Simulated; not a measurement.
## How the vibrations of MgAl2C2 change with volume

The calculation used DFT PBEsol, scalar-relativistic, plane waves, PAW. Settings: 420 eV plane-wave cutoff, Γ-centred 12×12×6 mesh, fixed occupations. No spin polarisation. Phonons by linear response, acoustic sum rule imposed.

Equilibrium structure at this level:
```
Mg Al C
1.0
     3.37538    0.00000    0.00000
    -1.68769    2.92316    0.00000
     0.00000    0.00000    5.77392
Mg Al C
1 2 2
Direct
  0.00000 0.00000 0.00000
  0.33333 0.66667 0.34997
  0.66667 0.33333 0.65003
  0.33333 0.66667 0.73069
  0.66667 0.33333 0.26931
```

Cells at 0.98 and 1.02 times the equilibrium volume were relaxed in shape and atoms as far as symmetry leaves them free; γ = −d ln ν / d ln V, modes matched by rank.

Task: Give the optical frequencies at Γ without the LO field (cm⁻¹) at the three volumes and the mode Grüneisen parameters.

Result:
| 0.98 V | V | 1.02 V | γ | degeneracy |
| --- | --- | --- | --- | --- |
| 233 | 220 | 207 | 2.94 | 2 |
| 305 | 287 | 268 | 3.17 | 1 |
| 310 | 303 | 297 | 1.04 | 2 |
| 393 | 381 | 371 | 1.45 | 1 |
| 489 | 482 | 475 | 0.70 | 1 |
| 575 | 564 | 553 | 0.96 | 1 |
| 659 | 644 | 629 | 1.16 | 2 |
| 663 | 648 | 635 | 1.09 | 2 |

Task: What pressures hold the two strained cells, and what bulk modulus follows?

Result: 2.83 GPa at 0.98 V and -2.56 GPa at 1.02 V, so B = −dP/d ln V ≈ 135 GPa.

Task: How does the gap respond?

Result: It is 1.71, 1.70 and 1.68 eV at 0.98, 1 and 1.02 V: dE_g/d ln V = -0.7 eV.

Task: And the dielectric constants (a third of the trace)?

Result: ε∞: 8.01, 8.11, 8.22; ε0: 20.2, 21.4, 22.9, in order of rising volume.

Cost: 6 runs of about 18 core-minutes in all, on Arm Neoverse V1 (shared hosts).